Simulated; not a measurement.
Given:

Cr$_{3}$BPd:
```yaml
crystal:
  lattice:
    - [3.90294, 0.00000, 0.00000]
    - [0.00000, 3.90294, 0.00000]
    - [0.00000, 0.00000, 3.90294]
  atoms:
    - { symbol: Cr, position: [0.50000, 0.50000, 0.00000] }
    - { symbol: Cr, position: [0.00000, 0.50000, 0.50000] }
    - { symbol: Cr, position: [0.50000, 0.00000, 0.50000] }
    - { symbol: Pd, position: [0.00000, 0.00000, 0.00000] }
    - { symbol: B, position: [0.50000, 0.50000, 0.50000] }
```

This is the PBE-relaxed structure.

### Question
All from PBE in a plane-wave PAW code, unless another level is named. Estimate the density of states at the Fermi level.

### Answer
1.2 states/eV per atom (mean over ±0.08 eV).

### Question
Next, the formation energy from the elements (no fitted shifts)?

### Answer
0.24 eV/atom.

### Question
And the gap with spin–orbit coupling?

### Answer
none (metallic).

Space group Pm-3m. The start of the workflow was typed in or built on a structure type; neither database checked (COD, Materials Project) lists it. Its standing as an ambient phase is unchecked. The cell was relaxed with PBE under the symmetry of its start; its stability against distortions is not shown here. The workflow began spin-polarised and lost its moments. The volume moved by -19 % from the start of the relaxation. Its formation energy is positive at this level, so the cell may be metastable or incomplete. The references are the lowest solids computed at this level, not always the standard phases. Scalar-relativistic: spin–orbit coupling is off unless named, which matters more the heavier the elements.

Potentials: the earlier of the program's two PAW sets.
